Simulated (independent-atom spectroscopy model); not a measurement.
# Microprobe k-ratios of KBaPrWO₆

Material: KBaPrWO₆, density 6.106 g/cm³ (from a DFT-relaxed cell). k-ratios are calculated against notional pure-element standards by Monte Carlo with 8000 tracks; absorption is included, secondary fluorescence is not, and H to Be give no line. Absorption of lines under 1 keV comes from tables that are poor there, so their k-ratios are uncertain by tens of per cent; lines near an edge of the matrix are ill-defined too.

Input settings:

```yaml
task: "epma"
elements: ["K", "Ba", "Pr", "W", "O"]
counts: [1, 1, 1, 1, 6]
density: 6.106   # g/cm^3
beam_energy: 25.0   # keV
take_off_angle: 52.5   # deg
```

Beam 25 keV at normal incidence, take-off angle 52.5°.

```
 line  mass share (%)  k-ratio  k / mass fraction  escaping fraction  mean depth (nm)
 K Kα             6.5   0.0551               0.84               0.68              650
Ba Lα            23.0    0.201               0.87               0.82              610
Pr Lα            23.6    0.218               0.92               0.86              600
 W Lα            30.8    0.266               0.86               0.92              520
 O Kα            16.1   0.0639               0.40               0.15              730
```

Run: 1.1 s of CPU time on 1 thread of Intel(R) Xeon(R) Processor @ 2.60GHz (shared host), peak memory 0.87 GiB. The time includes the standards where they had not yet been cached.
